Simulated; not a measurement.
# AcAg (CsCl-type structure)

Method: PBEsol, scalar-relativistic; no spin polarisation; PAW, 600 eV, 8×8×8 k-mesh, Gaussian smearing of 0.05 eV; PAW files: the program's generated set soft_2.

```xyz
2
Lattice="3.8832 0.0000 0.0000 0.0000 3.8832 0.0000 0.0000 0.0000 3.8832" Properties=species:S:1:pos:R:3 pbc="T T T"
Ac    0.0000    0.0000    0.0000
Ag    1.9416    1.9416    1.9416
```

The start was a prototype's sites filled with these elements, not a measured cell.

Cell and atoms are those of this level's equilibrium.

The cell has space group Pm-3m (read at 0.01 Å). In it the stress is 0.00, 0.00, 0.00, 0.00, 0.00, 0.00 GPa and the largest force component 0.000 eV/Å. Each change below starts from this cell, without further relaxation. Stress is in GPa, positive in compression, in the order xx, yy, zz, yz, xz, xy; energies are counted from the cell above and are free energies with the smearing's entropy, which match forces and stress in a metal.

**Question.** What happens when atom 2 (Ag) is moved by 0.20 Å along z?

**Answer.** The energy changes by 40.4 meV per cell, and the force on it along the shift is -0.405 eV/Å (−F/u = 2.03 eV/Å²). Stress: 0.61, 0.61, 0.15, 0.00, 0.00, 0.00.
```tsv
atom	Fx (eV/Å)	Fy	Fz
Ac1	0.000	0.000	0.405
Ag2	0.000	0.000	-0.405
```
In a harmonic crystal the energy would rise by −½F·u = ½ × 2.03 × 0.20² eV = 40.5 meV, which matches.

**Question.** What stress follows from an engineering strain of -2 % in zz, atoms carried along?

**Answer.** 0.82, 0.82, 1.70, 0.00, 0.00, 0.00 GPa; the energy changes by 6.1 meV per cell.
The change of the stress over the strain gives a clamped-atom stiffness of about 85 GPa for this component, a secant value that lies under the elastic constant in tension and over it in compression, by several per cent for each per cent of strain.
In a harmonic crystal the energy would rise by V(½Cε² − σ₀ε), with σ₀ the stress of the unstrained cell, = 6.2 meV, which matches.

For elements this heavy, spin–orbit coupling would shift levels and gaps; it isn't included here.

Time and hardware: 3 timed runs behind this (PBEsol single point; inputs of 2 atoms) needed 6.7 to 10 s of wall time each, on 4 threads (processor not recorded). The program was a development build.
